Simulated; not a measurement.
With the unnamed program at the PBEsol level (PAW), CoGe in the monoclinic phase (C2/m; Pearson symbol mS16) relaxes to a = 11.527 Å, b = 3.713 Å, c = 4.862 Å, β = 99.6°. Against the elements it lies at -0.29 eV/atom, with no fitted shifts.

Electronic character: metallic (no gap).

An equation-of-state fit gives a bulk modulus of 168 GPa. The highest mode at Γ lies at 359 cm⁻¹.

The workflow started from a Materials Project entry (that database holds measured and hypothetical structures alike); the Crystallography Open Database copy checked does not list it. Its standing as an ambient phase is unchecked. Symmetry was held in the PBEsol relaxation; of distortions, only those at the zone centre were tested. No spin polarisation was allowed. As this level gives no gap, phonon frequencies hold no LO–TO term and depend on the k-mesh and smearing (Fermi–Dirac, 0.1 eV here). The references are the lowest solids computed at this level, not always the standard phases. Spin–orbit coupling is left out wherever it is not named.

Potentials: the later of the program's two PAW sets.
